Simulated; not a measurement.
# Energy ranking of Ca₂HfI structures

All numbers below come from DFT PBE, scalar-relativistic, plane waves, PAW. All cells share a 420 eV cutoff and Γ-centred k meshes spaced at most about 0.3 Å⁻¹ (about 0.25 or finer for metals, 2π included). No spin polarisation.

The zero of energy is the elements' standard structures at the same level; no fitted shifts are applied.

These are static total energies at zero pressure. Only the structures computed here compete, so a lower one can exist. Spin–orbit coupling, which can matter for Hf and I, is left out. In P4/mmm at 31.2 Å³/atom, P4/mmm at 31.6 Å³/atom, P6/mmm an odd number of electrons in the primitive cell allows no gap without spin; a larger cell or a magnetic state could open one. A magnetic state wasn't ruled out in cells without spin, among them P4/mmm at 31.2 Å³/atom, P4/mmm at 31.6 Å³/atom, P6/mmm. The reference form of I is held partly by dispersion forces, which this level lacks.

Invented guesses were relaxed alike, and ends that match in structure were merged. ΔE counts from the first row. Coordination counts Ca or Hf atoms around I (for each partner element, those within 1.25 times its shortest distance or 1.15 times the sum of covalent radii, where it is the nearest in units of that sum or under 1.3). The ends were matched against large subsets of the Crystallography Open Database and the Materials Project, so a missing match doesn't prove that a structure is unreported.

```json
{"#": "1", "reached from": "Ti2CoNi type (P4/mmm)", "type and space group": "P4/mmm (No. 123)", "atoms": "4", "Å³/atom": "31.2", "coordination": "I 8", "ΔE (meV/atom)": "0", "gap on mesh (eV)": "0.00", "in databases": "no match"}
{"#": "2", "reached from": "ErAgSn2 type (P4/mmm)", "type and space group": "P4/mmm (No. 123)", "atoms": "4", "Å³/atom": "31.6", "coordination": "I 8", "ΔE (meV/atom)": "276", "gap on mesh (eV)": "0.00", "in databases": "no match"}
{"#": "3", "reached from": "random cell", "type and space group": "P6/mmm (No. 191)", "atoms": "4", "Å³/atom": "44.3", "coordination": "I 2", "ΔE (meV/atom)": "614", "gap on mesh (eV)": "0.00", "in databases": "no match"}
```

The lowest: Space group P4/mmm (No. 123), tetragonal, a = 3.635 Å, c = 9.443 Å. Ca has 4 Hf at 3.47 Å, 4 I at 3.51 Å and 4 Ca at 3.63 Å; around Hf lie 8 Ca at 3.47 Å and 4 Hf at 3.63 Å; around I lie 8 Ca at 3.51 Å and 4 I at 3.63 Å. Its energy over the elements is −0.19 eV/atom. Whether it is stable depends on the other phases of the system, which aren't compared here. An observed structure of this formula, if there is one, may be missing.

```
Ca Hf I
1.0
     3.63470    0.00000    0.00000
     0.00000    3.63470    0.00000
     0.00000    0.00000    9.44320
Ca Hf I
2 1 1
Direct
  0.50000 0.50000 0.24646
  0.50000 0.50000 0.75355
  0.00000 0.00000 0.00000
  0.00000 0.00000 0.50000
```

The second: Space group P4/mmm (No. 123), tetragonal, a = 5.939 Å, c = 3.583 Å. Ca is surrounded by 4 Hf at 3.47 Å, 4 I at 3.47 Å, 2 Ca at 3.58 Å and 4 Ca at 4.20 Å; around Hf lie 8 Ca at 3.47 Å, 2 Hf at 3.58 Å and 4 I at 4.20 Å; I has 8 Ca at 3.47 Å, 2 I at 3.58 Å and 4 Hf at 4.20 Å. Counting Ca or Hf atoms around I, the first and the second both have I 8. Cells relaxed within their symmetry can be saddle points.

```
Ca Hf I
1.0
     5.93914    0.00000    0.00000
     0.00000    5.93914    0.00000
     0.00000    0.00000    3.58313
Ca Hf I
2 1 1
Direct
  0.00000 0.50000 0.50000
  0.50000 0.00000 0.50000
  0.00000 0.00000 0.00000
  0.50000 0.50000 0.00000
```

Some types were kept out of the candidates beforehand, so the set may lack a known form.
